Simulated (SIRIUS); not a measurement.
Worked example: self-consistent single point of CdSe (P2_1, 4 atoms in the cell; from Materials Project mp-1070, changed as shown) in SIRIUS.

Level of theory: PBE, FP-LAPW (LAPW with two local orbitals a valence shell; core below -3 Ha), all-electron full potential with ZORA scalar-relativistic valence and Dirac core run with SIRIUS.

The change in words: lattice vector b scaled by 1.01. Reference geometry (P6_3mc):
```
CELL_PARAMETERS angstrom
      4.34609     0.00000     0.00000
     -2.17305     3.76382     0.00000
      0.00000     0.00000     7.08984
ATOMIC_POSITIONS crystal
  Cd 0.66667 0.33333 0.49995
  Cd 0.33333 0.66667 0.99995
  Se 0.66667 0.33333 0.87591
  Se 0.33333 0.66667 0.37591
```

Reference input (self-consistent single point, DFT, PBE, FP-LAPW (LAPW with two local orbitals a valence shell; core below -3 Ha), all-electron full potential with ZORA scalar-relativistic valence and Dirac core): parameters.ngridk = 8 8 4; basis = LAPW with two local orbitals a valence shell, core below -3 Ha; unit_cell.atom_type_rmt = {Cd: 2.4, Se: 2.36} bohr; parameters.xc_functionals = [XC_GGA_X_PBE, XC_GGA_C_PBE]; parameters.aw_cutoff = 7; parameters.pw_cutoff = 16 1/bohr; parameters.smearing = gaussian; parameters.smearing_width = 0.000367493 Ha; parameters.electronic_structure_method = full_potential_lapwlo; parameters.lmax_apw = 8; parameters.lmax_rho = 8; parameters.lmax_pot = 8. This run's input differs from it in these lines:

```diff
@@ -37,3 +37,3 @@
       [0.9999999772, 0.0, 0.0],
-      [-0.4999999886, 0.8660253042, 0.0],
+      [-0.504999885, 0.874685502, 0.0],
       [0.0, 0.0, 1.6313145468]
@@ -53,8 +53,8 @@
       "Cd": [
-        [2.173047173, 1.2546067454, 3.544565508],
-        [-2.173e-06, 2.5092172546, 7.089485508]
+        [2.165803847, 1.2671527328, 3.544565508],
+        [-0.014488847, 2.5343092672, 7.089485508]
       ],
       "Se": [
-        [2.173047173, 1.2546067454, 6.2100617544],
-        [-2.173e-06, 2.5092172546, 2.6651417544]
+        [2.165803847, 1.2671527328, 6.2100617544],
+        [-0.014488847, 2.5343092672, 2.6651417544]
       ]
```

The program printed (abridged):

```
[find] density tolerance         : 1e-06
[find] total energy tolerance    : 1e-07
[find] iter_solver_tol (initial) : 0.01
[find] iter_solver_tol (target)  : 1e-13
[find] num_dft_iter              : 100
Charges and magnetic moments
--------------------------------------------------------------------------------
atom      charge    core leakage
--------------------------------------------------------------------------------
   0   46.414294    0.000000e+00
   1   46.414294    0.000000e+00
   2   32.204542    0.000000e+00
   3   32.204542    0.000000e+00

total core leakage    : 0.00000000e+00
interstitial charge   : 6.762329
   [... lines left out ...]
[find]    3   32.399662    7.596335e-05
[find] total core leakage    : 1.55904401e-03
[find] interstitial charge   : 6.866021
[find] total charge          : 163.998438
[find] Energy
[find] smearing (-TS)                 :      -0.00000000
[find] Total energy                   :  -16052.58670353 (Ha),  -32105.17340706 (Ry)
[find] Free energy (E-TS)             :  -16052.58670353 (Ha),  -32105.17340706 (Ry)
[find] band gap (eV)                  :       0.49014671
[find] Efermi                         :       0.08497000
[find] iteration : 12, RMS (target) : 6.6731e-07 (1.0000e-06) , energy difference (target) : 1.5747e-08 (1.0000e-07)
[find] converged after 13 SCF iterations!
Warning in function "check_num_electrons" at src/density/density.cpp:1179
wrong number of electrons
  obtained value : 163.998
  target value : 164
  difference : 0.0015623
  total core leakage : 0.00155904
    atom class : 0, core leakage : 0.000703559
    atom class : 1, core leakage : 7.59633e-05
[find] Charges and magnetic moments
[find] atom      charge    core leakage
[find]    0   46.166546    7.035587e-04
[find]    1   46.166546    7.035587e-04
[find]    2   32.399662    7.596335e-05
[find]    3   32.399662    7.596335e-05
[find] total core leakage    : 1.55904401e-03
[find] interstitial charge   : 6.866021
[find] total charge          : 163.998438
[find] Energy
[find] smearing (-TS)                 :      -0.00000000
   [... lines left out ...]
[find] Free energy (E-TS)             :  -16052.58670353 (Ha),  -32105.17340706 (Ry)
[find] band gap (eV)                  :       0.49014671
   [... lines left out ...]
[find] Efermi                         :       0.08497000
[ground_state] ==== total Forces in Ha/bohr =====
[ground_state] atom:    0, force:      -0.0005577     -0.0009182     -0.0005688
[ground_state] atom:    1, force:       0.0005577      0.0009182     -0.0005688
[ground_state] atom:    2, force:      -0.0006629     -0.0011174      0.0005499
[ground_state] atom:    3, force:       0.0006629      0.0011174      0.0005499
```

The run converged in 13 iterations. Against the reference run the free energy goes down by 4.0 meV/atom, the largest force goes from 0.007 to 0.073 eV/Å and the gap on the mesh goes from 0.525 to 0.490 eV.

The structure comes from a collection of computed structures, made at another level of theory; the collection holds predicted forms beside known ones. Values depend on the basis (sphere radii, cutoffs, local orbitals), which need not be converged.

Cost on one core: roughly 2.3 core-minutes.

The gap that the log prints is read on the run's mesh, which can miss the band edges or a crossing.
